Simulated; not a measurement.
**LiCaPb: pressure against volume**

A database entry relaxed whole under r2SCAN (P-6m2):

```yaml
crystal:
  lattice:
    - [4.94658, 0.00000, 0.00000]
    - [-2.47329, 4.28386, 0.00000]
    - [0.00000, 0.00000, 10.96567]
  atoms:
    - { symbol: Li, position: [0.66667, 0.33333, 0.19487] }
    - { symbol: Li, position: [0.66667, 0.33333, 0.80513] }
    - { symbol: Li, position: [0.33333, 0.66667, 0.50000] }
    - { symbol: Ca, position: [0.00000, 0.00000, 0.33358] }
    - { symbol: Ca, position: [0.00000, 0.00000, 0.66642] }
    - { symbol: Ca, position: [0.00000, 0.00000, 0.00000] }
    - { symbol: Pb, position: [0.33333, 0.66667, 0.15218] }
    - { symbol: Pb, position: [0.33333, 0.66667, 0.84782] }
    - { symbol: Pb, position: [0.66667, 0.33333, 0.50000] }
```

The cell was scaled uniformly, its shape held, and the atoms relaxed at each volume with plane-wave PAW DFT (r2SCAN, 500 eV, 8×8×3 Γ-centred mesh, fermi-dirac occupations of width 0.100 eV; no spin, no spin-orbit coupling). One row is withheld.

```csv
volume (Å³/atom),energy over the lowest (meV/atom),pressure (GPa)
24.269,10.4,2.32
24.786,4.4,1.47
25.302,1.0,0.70
25.819,0.0,0.00
26.335,1.1,-0.62
26.851,?,?
27.368,8.8,-1.69
```

Fit the pressures of the other rows to the third-order Birch-Murnaghan form.

With f = [(V₀/V)^(2/3) − 1]/2 and P = 3B₀f(1 + 2f)^(5/2)[1 + 3(B₀′ − 4)f/2], least squares gives V₀ = 25.82 Å³ an atom, B₀ = 32.8 GPa and B₀′ = 4.2; the rows miss the fit by less than 0.01 GPa. The slope of the energies differs from these pressures by less than 0.05 GPa.

What does the withheld row hold?

The fit gives -1.18 GPa at 26.851 Å³; the run gave -1.18 GPa and 4.1 meV an atom.

Caveats: the shape of the cell was held, so B₀ is an upper bound where the axes differ in stiffness; 0 K, fixed nuclei; the symmetry was kept, and this need not be the phase that is stable at 0 K; one mesh for all volumes; every run is gapless at this level; pressure is positive in compression.

Cost: 8 timed runs behind this (inputs of 9 atoms) took 34 to 65 s of wall time each (median 45 s), on 4 threads of Intel Xeon Platinum 8488C (Sapphire Rapids). Launch command: `dft run input.yaml --threads 4 --pin off --max-ram 10240MiB --backend cpu --events-out ev --progress --plain --runs-dir out`. The hosts were shared, so the times are rough. The program was a development build.
